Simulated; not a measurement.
## How far is this Zn2O from the hull?

Theory: DFT PBE, scalar-relativistic, plane waves, PAW. All cells share a 420 eV cutoff and Γ-centred k meshes spaced about 0.3 Å⁻¹ or finer (0.25 for metals, 2π included). No spin polarisation.

The zero of energy is the elements' standard structures at the same level (O₂ as a molecule); no fitted shifts are applied.

These are static total energies at zero pressure.

The competitors are the elements and 3 reference phases of this chemical system (from databases or known types: Zn5O12, ZnO, ZnO2), relaxed at the same level; other known phases may be missing.

The candidate was reached from: a cell proposed by chemical analogy.

Space group P3m1 (No. 156). a = 3.169 Å, b = 3.169 Å, c = 9.570 Å, α = 90.00°, β = 90.00°, γ = 120.00°
```tsv
atom	site	symmetry	x	y	z
Zn	1b	3m.	0.3333	0.6667	0.2733
Zn	1c	3m.	0.6667	0.3333	0.5679
Zn	1a	3m.	0.0000	0.0000	0.9874
Zn	1b	3m.	0.3333	0.6667	0.7911
O	1a	3m.	0.0000	0.0000	0.1919
O	1b	3m.	0.3333	0.6667	0.4774
```

Q: Into what would it decompose?

A: Its formation energy is -0.819 eV/atom. The lowest competing mixture at this composition is this:

| phase | space group | source | share of atoms | ΔE_f (eV/atom) |
| --- | --- | --- | --- | --- |
| Zn | - | element | 0.3333 | -0.0039 |
| ZnO | P6_3mc (No. 186) | COD | 0.6667 | -1.424 |

The lowest database cell of Zn (-0.0039) lies slightly below the reference, hence the non-zero entry.

The mixture lies at -0.951 eV/atom, and the candidate lies 132 meV/atom above it. The candidate matches no cell in the subsets of the Crystallography Open Database and the Materials Project at hand. It is metastable at best. Phonons aren't part of this comparison.
